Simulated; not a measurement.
Cs2MnF6 in space group Fm-3m (No. 225; Cs on 8c, Mn on 4a, F on 24e) under volume change, DFT-r²SCAN with PAW potentials, shape and atoms relaxed at each volume.

```json
[
 {"V (Å³/atom)": "18.081", "E − E(relaxed) (meV/atom)": "11.6", "P (GPa)": "2.31", "gap on the k-mesh (eV)": "3.59"},
 {"V (Å³/atom)": "18.677", "E − E(relaxed) (meV/atom)": "…", "P (GPa)": "…", "gap on the k-mesh (eV)": "…"},
 {"V (Å³/atom)": "19.273", "E − E(relaxed) (meV/atom)": "…", "P (GPa)": "…", "gap on the k-mesh (eV)": "…"},
 {"V (Å³/atom)": "19.869", "E − E(relaxed) (meV/atom)": "0.0", "P (GPa)": "-0.01", "gap on the k-mesh (eV)": "3.67"},
 {"V (Å³/atom)": "20.465", "E − E(relaxed) (meV/atom)": "1.0", "P (GPa)": "-0.49", "gap on the k-mesh (eV)": "3.70"},
 {"V (Å³/atom)": "21.061", "E − E(relaxed) (meV/atom)": "3.7", "P (GPa)": "-0.93", "gap on the k-mesh (eV)": "3.71"},
 {"V (Å³/atom)": "21.657", "E − E(relaxed) (meV/atom)": "7.7", "P (GPa)": "-1.27", "gap on the k-mesh (eV)": "3.73"}
]
```

Question: What belongs in the gaps?

Answer: 
- 18.677, E − E(relaxed) (meV/atom): 4.8
- 18.677, P (GPa): 1.38
- 18.677, gap on the k-mesh (eV): 3.63
- 19.273, E − E(relaxed) (meV/atom): 1.1
- 19.273, P (GPa): 0.64
- 19.273, gap on the k-mesh (eV): 3.65

Question: What does a third-order Birch–Murnaghan fit give for V₀, B₀ and B′?

Answer: V₀ = 19.88 Å³/atom, B₀ = 18.7 GPa, B′ = 5.5.

Question: How does the gap respond to pressure near equilibrium?

Answer: dE_g/d ln V ≈ 0.7 eV, so dE_g/dP = −(dE_g/d ln V)/B₀ ≈ -38 meV/GPa (for the gap sampled on this mesh).

The workflow started from a Materials Project entry (that database holds measured and hypothetical structures alike); the Crystallography Open Database copy checked does not list it. Whether it is the stable phase at ambient conditions was not checked. Symmetry was held in the r²SCAN relaxation; its stability against distortions is not shown here. Magnetic state: ferromagnetic, chosen from 3 collinear starts compared on coarse meshes (ties went to the first, and starts can fall back to one state), not a proven ground state. Other orbital occupations within this spin state were not tried. No Hubbard U is applied. Scalar-relativistic: spin–orbit coupling is off unless named, which matters more the heavier the elements.

Potentials: the later of the program's two PAW sets.
